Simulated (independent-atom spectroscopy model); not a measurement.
# Microprobe k-ratios of Li₂CoSnS₄

Material: Li₂CoSnS₄, density 3.138 g/cm³ (from a cell in the Crystallography Open Database). Simulated microprobe data: single-scattering Monte Carlo (8000 tracks, Dirac elastic cross sections, Joy-Luo stopping), k-ratios against notional pure-element standards, absorption on the way out, no fluorescence or Coster-Kronig feeding. H to Be give no line.

Input settings:

```yaml
task: "epma"
elements: ["Li", "Co", "Sn", "S"]
counts: [2, 1, 1, 4]
density: 3.138   # g/cm^3
beam_energy: 25.0   # keV
take_off_angle: 40   # deg
```

Beam 25 keV at normal incidence, take-off angle 40°.

```tsv
line	mass share (%)	k-ratio	k / mass fraction	escaping fraction	mean depth (nm)
Co Kα	18.4	0.168	0.91	0.90	1100
Sn Lα	37.1	0.297	0.80	0.70	1300
S Kα	40.1	0.333	0.83	0.64	1300
```

Run: 1.0 s of CPU time on 1 thread of Intel(R) Xeon(R) Processor @ 2.60GHz (shared host), peak memory 0.87 GiB. The time includes the standards where they had not yet been cached.
